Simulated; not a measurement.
## Polymorphs of TiPdSe2

Level of theory: DFT PBE, scalar-relativistic, plane waves, PAW. All cells share a 420 eV cutoff and Γ-centred k meshes spaced at most about 0.3 Å⁻¹ (about 0.25 or finer for metals, 2π included). No spin polarisation.

Energies over the elements count from the elements' standard structures at the same level, with no fitted energy shifts.

These are static total energies at zero pressure. The comparison covers the computed candidates alone. No dispersion correction is applied, so the spacing and binding between layers, chains or molecules are poorly described (P-4m2), and this can change margins and order among such cells. Kohn–Sham gaps at this level usually fall short of measured ones. The reference form of Se is held partly by dispersion forces, which this level lacks.

Invented guesses were relaxed alike, and ends that match in structure were merged. ΔE counts from the first row. Coordination counts Se atoms around Pd and Ti (those within 1.25 times the shortest such distance or 1.15 times the sum of covalent radii). The ends were matched against large subsets of the Crystallography Open Database and the Materials Project, so a missing match doesn't prove that a structure is unreported.

```tsv
#	reached from	type and space group	atoms	Å³/atom	coordination	ΔE (meV/atom)	gap on mesh (eV)	in databases
1	CuAgTe2 type (Pmm2), changed on relaxing	P-4m2 (No. 115)	4	26.7	Ti 4, Pd 4	0	0.30	no match
2	TlCrTe2 type (P-3m1)	P-3m1 (No. 164)	4	18.4	Ti 6, Pd 6	86	0.00	no match
3	a cell proposed by chemical analogy	P3m1 (No. 156)	4	20.7	Ti 6, Pd 4	177	0.06	no match
```

The lowest: Space group P-4m2 (No. 115), tetragonal, a = 4.063 Å, c = 6.472 Å. Ti has 4 Se at 2.53 Å and 4 Pd at 2.87 Å; Pd has 4 Se at 2.53 Å and 4 Ti at 2.87 Å; around Se lie 2 Pd at 2.53 Å and 2 Ti at 2.53 Å. Its energy over the elements is −0.854 eV/atom. Whether it is stable depends on the other phases of the system, which aren't compared here. An observed structure of this formula, if there is one, may be missing.

```
Ti Pd Se
1.0
     4.06348    0.00000    0.00000
     0.00000    4.06348    0.00000
     0.00000    0.00000    6.47229
Ti Pd Se
1 1 2
Cartesian
  2.0317 2.0317 0.0000
  0.0000 0.0000 0.0000
  0.0000 2.0317 1.5029
  2.0317 0.0000 4.9693
```

The second: Space group P-3m1 (No. 164), trigonal, a = 3.678 Å, c = 6.289 Å. Around Ti lie 6 Se at 2.61 Å and 2 Pd at 3.14 Å; Pd has 6 Se at 2.68 Å and 2 Ti at 3.14 Å; Se has 3 Ti at 2.61 Å and 3 Pd at 2.68 Å. Counting Se atoms around Pd and Ti, the first has Ti 4, Pd 4 and the second has Ti 6, Pd 6. Cells relaxed within their symmetry can be saddle points. Some candidate types were left out of the draw beforehand, so a known form may be missing.
